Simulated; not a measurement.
A distorted cell of hypothetical YbSi2 (fluorite):

```yaml
crystal:
  lattice:
    - [0.00000, 3.25823, 3.25823]
    - [3.25823, 0.00000, 3.25823]
    - [3.25823, 3.25823, 0.00000]
  atoms:
    - { symbol: Yb, position: [0.00000, 0.00000, 0.00000] }
    - { symbol: Si, position: [0.25000, 0.25000, 0.25000] }
    - { symbol: Si, position: [0.75000, 0.75000, 0.75000] }
```

The numbers are results of r2SCAN (plane waves to 500 eV, PAW, scalar-relativistic), not measurements. k mesh 13×13×13 (Γ-centred), Fermi-Dirac smearing 0.05 eV. Energies are smeared free energies. Compression counts positive. The PAW data are the program's earlier set. YbSi2 is run without spin polarisation. YbSi2 was placed on the fluorite prototype; in this space group it isn't among the measured cells at hand, so it is a hypothetical phase, unless it forms under other conditions. YbSi2 was relaxed with its symmetry unable to fall. The filling of the f shell was not checked against other fillings, so treat energies with care.

**Question.** Give the stress tensor in GPa and the pressure.

**Answer.** 
```
   -1.9      0.0      0.0
    0.0     -1.9      0.0
    0.0      0.0     -1.9
```
The pressure, a third of the trace, is -1.9 GPa.

**Question.** It is the relaxed cell scaled evenly to V/V₀ = 1.040, atoms relaxed where free. What is its energy relative to the relaxed cell?

**Answer.** 6 meV/atom.

(A scan under strain: stresses follow from slopes of the energy per volume, elastic moduli from its curvatures.)
